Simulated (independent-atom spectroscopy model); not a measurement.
**Cs₃IO: microprobe k-ratios**

Material: Cs₃IO, density 4.376 g/cm³ (from a DFT-relaxed cell). Simulated microprobe data: single-scattering Monte Carlo (8000 tracks, Dirac elastic cross sections, Joy-Luo stopping), k-ratios against notional pure-element standards, absorption on the way out, no fluorescence or Coster-Kronig feeding. H to Be give no line. Absorption of lines under 1 keV comes from tables that are poor there, so their k-ratios are uncertain by tens of per cent; lines near an edge of the matrix are ill-defined too.

Beam 15 keV at normal incidence, take-off angle 40°.

| line | mass share (%) | k-ratio | k / mass fraction | escaping fraction | mean depth (nm) |
| --- | --- | --- | --- | --- | --- |
| Cs Lα | 73.6 | 0.725 | 0.98 | 0.93 | 350 |
| I Lα | 23.4 | 0.232 | 0.99 | 0.91 | 360 |
| O Kα | 3.0 | 0.00814 | 0.28 | 0.13 | 440 |

Run: 0.87 s of CPU time on 1 thread of Intel(R) Xeon(R) Processor @ 2.60GHz (shared host), peak memory 0.87 GiB. The time includes the standards where they had not yet been cached.
